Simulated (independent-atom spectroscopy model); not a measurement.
Model calculation of the refractive index n = 1 − δ + i β from Henke atomic scattering factors, independent atoms; the tables cover 30 eV to 30 keV.

The intended calculation: Li₄Fe₃Co₃Ni₂O₁₆, density 4.488 g/cm³, photon energy 8047.8 eV.

Task: This was typed. What does the program do?

```yaml
formula: Li4Fe3Co3Ni2O16
density: 4.488   # g/cm3
photon_energy: 8.0478   # eV
```

Result: It refuses the input: photon energy outside the tables. The energy was typed in keV where eV is read. The sound input gives δ = 1.309e-05 and β = 8.453e-07.
